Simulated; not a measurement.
A starting guess for ZrPbO3:

```
CELL_PARAMETERS angstrom
      2.86166     1.65218     5.03828
     -2.86166     1.65218     5.03828
      0.00000    -3.30436     5.03828
ATOMIC_POSITIONS crystal
  Pb 0.28750 0.28750 0.28750
  Pb 0.78750 0.78750 0.78750
  Zr 0.01280 0.01280 0.01280
  Zr 0.51280 0.51280 0.51280
  O  0.36263 0.74643 0.14093
  O  0.14093 0.36263 0.74643
  O  0.74643 0.14093 0.36263
  O  0.24643 0.86263 0.64093
  O  0.64093 0.24643 0.86263
  O  0.86263 0.64093 0.24643
```

### Question
What pressure and largest force component does the unnamed program at the PBE level (PAW) find here?

### Answer
6.3 GPa and 1.84 eV/Å.

### Question
Cell and atoms are relaxed under the start's symmetry. What changes?

### Answer
The volume grows by 3.8 % and the energy changes by -173 meV/atom; space group R3c. Structure at the end of this first relaxation, on a coarse k-mesh:
```
CELL_PARAMETERS angstrom
      2.95587     1.70657     4.89975
     -2.95587     1.70657     4.89975
      0.00000    -3.41315     4.89975
ATOMIC_POSITIONS crystal
  Pb 0.28777 0.28777 0.28777
  Pb 0.78777 0.78777 0.78777
  Zr 0.01495 0.01495 0.01495
  Zr 0.51495 0.51495 0.51495
  O  0.29760 0.73533 0.21464
  O  0.21464 0.29760 0.73533
  O  0.73533 0.21464 0.29760
  O  0.23533 0.79760 0.71464
  O  0.71464 0.23533 0.79760
  O  0.79760 0.71464 0.23533
```

The start of the workflow was typed in or built on a structure type; neither database checked (COD, Materials Project) lists it. COD files the formula under space group No. 38, 55. Whether it is the stable phase at ambient conditions was not checked. The PBE relaxation kept the symmetry of its start; whether a distortion lowers the energy is not shown. No spin polarisation was allowed. Scalar-relativistic: spin–orbit coupling is off unless named, which matters more the heavier the elements.

Potentials: the earlier of the program's two PAW sets.
